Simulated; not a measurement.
Values for one crystal, relaxed and computed with PBE (plane waves, PAW); other levels are named.

```yaml
volume_per_atom: 18.06 Å³
band_gap: 2.98 eV (indirect)
valence_band_maximum: at Γ
conduction_band_minimum: at X (3 equivalent valleys)
smallest_direct_gap_on_the_standard_path: 3.38 eV
Formation energy from the elements (no fitted shifts): -1.27 eV/atom
```

Q: Which of these materials gives this?
(A) BN, NiAs type
(B) NaCl, rock salt
(C) MgO, rock salt
(D) Li2Se, anti-fluorite

A: D, Li2Se, anti-fluorite

Space group Fm-3m (anti-fluorite). The cell was relaxed with PBE under the symmetry of its start. The references are the lowest solids computed at this level, not always the standard phases. Spin–orbit coupling is left out wherever it is not named.

Potentials: the later of the program's two PAW sets.
